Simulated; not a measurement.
# AcSe (antiNiAs structure)

The computed numbers are results of PBE, scalar-relativistic (no spin polarisation) in a plane-wave PAW code at 600 eV, 10×10×6 k-mesh, Gaussian smearing of 0.05 eV; PAW files: the program's generated set soft_2.

```cif
data_structure
_symmetry_space_group_name_H-M 'P 1'
_symmetry_Int_Tables_number 1
_cell_length_a 4.4064
_cell_length_b 4.4064
_cell_length_c 7.5986
_cell_angle_alpha 90.000
_cell_angle_beta 90.000
_cell_angle_gamma 120.000
_cell_volume 127.77
loop_
_atom_site_label
_atom_site_type_symbol
_atom_site_fract_x
_atom_site_fract_y
_atom_site_fract_z
_atom_site_occupancy
Ac1 Ac 0.33333 0.66667 0.25000 1
Ac2 Ac 0.66667 0.33333 0.75000 1
Se1 Se 0.00000 0.00000 0.00000 1
Se2 Se 0.00000 0.00000 0.50000 1
```

The cell came from substitution into a structure type; whether the compound takes it is for experiment to say.

Path: Γ–M–K–Γ–A–L–H–A | L–M | H–K, with Γ = (0.000, 0.000, 0.000), M = (0.500, 0.000, 0.000), K = (0.333, 0.333, 0.000), A = (0.000, 0.000, 0.500), L = (0.500, 0.000, 0.500), H = (0.333, 0.333, 0.500) in reciprocal vectors of the calculation's cell.

**Question.** Is it a metal or an insulator, and if it has a gap, where are the band edges on this path?

**Answer.** A metal: bands cross the Fermi level.

Bands as a text map, energy in eV from the Fermi level (dashes), each leg drawn with the same width:
```
  4.71 |*********************************** ************** ****************
  4.32 |***  *** ** ************  **  * ****************  ******* *** ** **
  3.93 |************** *** ******* ***  ********   ** * *********** *** ** 
  3.54 |********* ***  *  ******* *    ** ************    **********  **   
  3.14 | ******* ***** ****** ****    ** * **    **   **  ************  ** 
  2.75 |  *********  *** ***   * **   * * *******  ****** *********  ******
  2.36 |  **** ******* *****    * ****** **  **       ****  ** ****   **** 
  1.96 |   ** *    ***  ***      * * *  **     *    *  **     ***     **** 
  1.57 | ** ****** *  *******    ********       **** *  **       *****    *
  1.18 |** ***   ***      ************ *              *  *                 
  0.79 |***** ***   *  ***  ********* *                ***     ****        
  0.39 |  **         **   **    *  * **         ****   **    **    ********
  0.00 |***----------*-----*****-**----*********----***---***--------------
 -0.39 | **         *  *   **  **                           **             
 -0.79 |*  **     **    ***  **                               **           
 -1.18 |     *****                                              ***        
 -1.57 |                                                                   
 -1.96 |                                                                   
 -2.36 |**                  ***                                            
 -2.75 |  *********      ***   *                                ***        
 -3.14 |     ****  ******       *                **            ******   ***
 -3.54 |*****    **     *****************   *****  ******* ****      ***   
 -3.93 |******     **  ************* ******************** *****    **   ** 
 -4.32 |  *  ************* *       *                       ********  ******
 -4.71 |   **       ** ****        ************     ********           **  
 -5.11 |           *     **       *            *****        **     ****    
 -5.50 |  *********        *    **                            *****        
 -5.89 |**                  ****                                           
        Γ      M      K      Γ      A      L      H      AL       MH      K
```

A formal count (Ac³⁺, Se²⁻) leaves 1 electron a formula unit beyond the anions' closed shells. It goes into the bands above the anion p states, which fits the metal found.

No spin–orbit coupling, a notable omission for heavy elements.

Time and hardware: the PBE single point behind this (4 atoms in its input) took 2.9 min on 2 threads (processor not recorded). The program was a development build.
